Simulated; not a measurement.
# GaBiO3 (Pm-3m), two-dimensional strain map

These are results of DFT PBEsol, scalar-relativistic, plane waves, PAW, not measurements. Settings: plane waves to 420 eV, k-mesh 8×8×8 (Γ-centred), Gaussian smearing 0.05 eV. Spin–orbit coupling is left out, which can shift energies with elements as heavy as these. No spin polarisation. Energies are free energies at this smearing, counted from the undisturbed cell; pressure is positive in compression.

Reference structure (as given, not relaxed at this level; it stands at -0.4 GPa, and it needn't be the usual structure):

```
CELL_PARAMETERS angstrom
3.85295 0.00000 0.00000
0.00000 3.85295 0.00000
0.00000 0.00000 3.85295
ATOMIC_POSITIONS crystal
Ga 0.50000 0.50000 0.50000
Bi 0.00000 0.00000 0.00000
O 0.50000 0.00000 0.50000
O 0.50000 0.50000 0.00000
O 0.00000 0.50000 0.50000
```

The cell is strained by p along both x and y and by q along z, fractional coordinates fixed. Points are written (p, q).

Energy above the undisturbed cell in meV/atom (a dash: not computed):

```csv
p \ q,-0.050,-0.025,0.000,0.025,0.050
-0.050,177.4,123.9,91.1,75.0,72.3
-0.025,77.8,–,?,–,24.3
0.000,?,6.9,0.0,?,25.5
0.025,?,–,–,–,–
0.050,55.7,–,69.5,–,132.2
```

(1) Fill in the withheld energies.

## Answers

(1) (-0.025, 0.000): 20.0; (0.000, -0.050): 31.6; (0.000, 0.025): 7.2; (0.025, -0.050): 27.2.

Symmetry holds off the tilts and polar distortions that many cubic perovskites undergo.

Time and hardware: 17 of the runs behind this (PBEsol single point; inputs of 5 atoms) needed 1.9 to 4.4 s of wall time each (median 3.8 s), on one thread (processor not recorded). The program was a development build.
